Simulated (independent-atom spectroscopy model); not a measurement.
## X-ray reflectivity of CoSi₂ / NiO / Si

Simulated: specular X-ray reflectivity by Parratt recursion with Névot-Croce roughness and Henke factors; no beam divergence or background; θ is the grazing angle of incidence, not 2θ. Photon energy 8047.8 eV; layers from the top.

```
layer  density (g/cm³)  thickness (nm)  roughness of its top (nm)
CoSi₂             4.41             9.2                       0.74
  NiO             5.93            39.5                       0.99
   Si             2.33       substrate                       0.33
```

(θ (°), log₁₀ R): (0.070, -0.02), (0.090, -0.02), (0.110, -0.03), (0.130, -0.03), (0.150, -0.04), (0.170, -0.05), (0.190, -0.06), (0.210, -0.06), (0.230, -0.08), (0.250, -0.09), (0.270, -0.11), (0.290, -0.15), (0.310, -0.21), (0.330, -0.43), (0.350, -1.18), (0.370, -2.22), (0.390, -1.18), (0.410, -1.79), (0.430, -1.75), (0.450, -1.29), (0.470, -1.77), (0.490, -2.26), (0.510, -1.56), (0.530, -1.65), (0.550, -2.44), (0.570, -2.28), (0.590, -1.87), (0.610, -2.07), (0.630, -3.11), (0.650, -2.69), (0.670, -2.28), (0.690, -2.52), (0.710, -3.94), (0.730, -3.01), (0.750, -2.63), (0.770, -2.90), (0.790, -4.87), (0.810, -3.11), (0.830, -2.77), (0.850, -3.00)

The reflectivity stays below one half from 0.33° on. Away from its ends the grid shows 7 minima deeper than 0.02 in log₁₀ R, and log₁₀ R is -3.0 at 0.85°.
